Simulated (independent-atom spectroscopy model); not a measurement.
# X-ray reflectivity of Al₂O₃ / SiC

Simulated: specular X-ray reflectivity by Parratt recursion with Névot-Croce roughness and Henke factors; no beam divergence or background; θ is the grazing angle of incidence, not 2θ. Photon energy 8047.8 eV; layers from the top.

```
layer  density (g/cm³)  thickness (nm)  roughness of its top (nm)
Al₂O₃             3.78            38.9                       0.57
  SiC             3.21       substrate                       0.32
```

| θ (°) | log₁₀ R |
| --- | --- |
| 0.08 | 0.00 |
| 0.11 | 0.00 |
| 0.14 | -0.01 |
| 0.17 | -0.01 |
| 0.2 | -0.01 |
| 0.23 | -0.01 |
| 0.26 | -0.03 |
| 0.29 | -0.33 |
| 0.32 | -0.81 |
| 0.35 | -1.29 |
| 0.38 | -1.42 |
| 0.41 | -1.55 |
| 0.44 | -1.97 |
| 0.47 | -1.90 |
| 0.5 | -2.03 |
| 0.53 | -2.38 |
| 0.56 | -2.33 |
| 0.59 | -2.36 |
| 0.62 | -2.67 |
| 0.65 | -2.74 |
| 0.68 | -2.66 |
| 0.71 | -2.87 |
| 0.74 | -3.11 |
| 0.77 | -2.99 |
| 0.8 | -3.03 |
| 0.83 | -3.33 |
| 0.86 | -3.36 |
| 0.89 | -3.25 |
| 0.92 | -3.42 |
| 0.95 | -3.69 |
| 0.98 | -3.56 |
| 1.01 | -3.54 |
| 1.04 | -3.81 |
| 1.07 | -3.93 |
| 1.1 | -3.77 |
| 1.13 | -3.85 |
| 1.16 | -4.16 |
| 1.19 | -4.12 |
| 1.22 | -4.00 |
| 1.25 | -4.18 |
| 1.28 | -4.46 |
| 1.31 | -4.29 |
| 1.34 | -4.25 |
| 1.37 | -4.53 |
| 1.4 | -4.68 |
| 1.43 | -4.47 |
| 1.46 | -4.52 |
| 1.49 | -4.87 |
| 1.52 | -4.85 |
| 1.55 | -4.66 |
| 1.58 | -4.82 |
| 1.61 | -5.19 |
| 1.64 | -5.00 |
| 1.67 | -4.88 |
| 1.7 | -5.15 |
| 1.73 | -5.44 |
| 1.76 | -5.14 |
| 1.79 | -5.12 |
| 1.82 | -5.50 |
| 1.85 | -5.62 |

The reflectivity stays below one half from 0.29° on. Away from its ends the grid shows 13 minima deeper than 0.02 in log₁₀ R, and log₁₀ R is -5.6 at 1.85°. Above the critical angle this step would barely resolve the fastest fringes.
